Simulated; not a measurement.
**Energy ranking of NbBiF structures**

These are results of DFT PBE, scalar-relativistic, plane waves, PAW, not measurements. Settings: cutoff 420 eV, Γ-centred meshes spaced at most about 0.3 Å⁻¹, and about 0.25 Å⁻¹ or finer for metals (2π included), Gaussian smearing. Spin is collinear in cells that carry moments; the others ran without spin or lost their moments.

Formation energies are uncorrected and refer to the elements' standard structures at the same level (F₂ as a molecule).

Temperature and zero-point effects are left out. The comparison covers the computed candidates alone. For metals, differences of a few meV/atom aren't resolved. Weakly bound directions are ill-defined at this level, which has no dispersion term (P4/nmm), and this can change margins and order among such cells. These runs have no spin–orbit coupling, which can matter for Bi. In P4/mmm at 22.7 Å³/atom, P-6m2 at 19.1 Å³/atom, P4/mmm at 20.8 Å³/atom, P4/mmm at 19.6 Å³/atom an odd number of electrons in the primitive cell allows no gap without spin; a larger cell or a magnetic state could open one. A magnetic state wasn't ruled out in cells without spin, among them P4/mmm at 22.7 Å³/atom, P4/nmm, P-6m2 at 19.1 Å³/atom, P4/mmm at 20.8 Å³/atom, P4/mmm at 19.6 Å³/atom. The magnetic state reached may not be the lowest.

Invented guesses were relaxed alike, and ends that match in structure, energy and magnetic state were merged. ΔE counts from the first row. Coordination counts F atoms around Bi and Nb (those within 1.25 times the shortest such distance or 1.15 times the sum of covalent radii; a plus sign parts nearer from farther groups; the shortest distance is added where it is long for a bond). The ends were matched against large subsets of the Crystallography Open Database and the Materials Project, so a missing match doesn't prove that a structure is unreported.

```
#                             reached from  type and space group  atoms  Å³/atom                      coordination  ΔE (meV/atom)  gap on mesh (eV)           moments  in databases
1   ErCoC type (Pmmm), changed on relaxing      P4/mmm (No. 123)      3     22.7             Nb 2, Bi 8 from 3.5 Å              0              0.00              none      no match
2                      TaMoN type (P4/nmm)      P4/nmm (No. 129)      6     19.7           Nb 1+4, Bi 1 from 3.3 Å            118              0.00              none      no match
3  BaInGe type (P3m1), changed on relaxing       P-6m2 (No. 187)      3     18.3             Nb 3, Bi 6 from 3.0 Å            149              0.00  parallel, 0.4 μB      no match
4                              random cell      P4/mmm (No. 123)      3     21.1             Nb 2, Bi 4 from 2.8 Å            585              0.00  parallel, 0.6 μB      no match
5                      SmAlGa type (P-6m2)       P-6m2 (No. 187)      3     19.1  Nb 6 from 3.1 Å, Bi 3 from 2.7 Å            603              0.00              none      no match
6                              random cell      P4/mmm (No. 123)      3     20.8             Nb 2, Bi 4 from 2.8 Å            606              0.00              none      no match
7                       YCoC type (P4/mmm)      P4/mmm (No. 123)      3     19.6             Nb 4, Bi 2 from 2.9 Å            647              0.00              none      no match
8                      SrSbPt type (P-6m2)       P-6m2 (No. 187)      3     20.6  Nb 6 from 3.2 Å, Bi 6 from 3.2 Å            730              0.00              none      no match
```

The lowest: Space group P4/mmm (No. 123), tetragonal, a = 4.068 Å, c = 4.110 Å. Nb has 2 F at 2.05 Å and 4 Bi at 2.88 Å; Bi has 4 Nb at 2.88 Å; F is surrounded by 2 Nb at 2.05 Å. Its energy over the elements is −0.80 eV/atom. A negative formation energy is needed for stability but isn't enough: competing phases decide. An observed structure of this formula, if there is one, may be missing.

```yaml
crystal:
  lattice:
    - [4.06803, 0.00000, 0.00000]
    - [0.00000, 4.06803, 0.00000]
    - [0.00000, 0.00000, 4.10982]
  atoms:
    - { symbol: Nb, position: [0.50000, 0.50000, 0.00000] }
    - { symbol: Bi, position: [0.00000, 0.00000, 0.00000] }
    - { symbol: F, position: [0.50000, 0.50000, 0.50000] }
```

The second: Space group P4/nmm (No. 129), tetragonal, a = 3.196 Å, c = 11.592 Å. Nb has 1 F at 2.28 Å, 4 F at 2.58 Å, 4 Bi at 3.08 Å and 4 Nb at 3.20 Å; Bi is surrounded by 4 Nb at 3.08 Å, 4 Bi at 3.20 Å and 1 F at 3.34 Å; around F lie 1 Nb at 2.28 Å, 4 F at 2.49 Å, 4 Nb at 2.58 Å, 4 F at 3.20 Å and 1 Bi at 3.34 Å. Counting F atoms around Bi and Nb, the first has Nb 2, Bi 8 from 3.5 Å and the second has Nb 1+4, Bi 1 from 3.3 Å. Cells relaxed within their symmetry can be saddle points. Some candidate types were left out of the draw beforehand, so a known form may be missing.
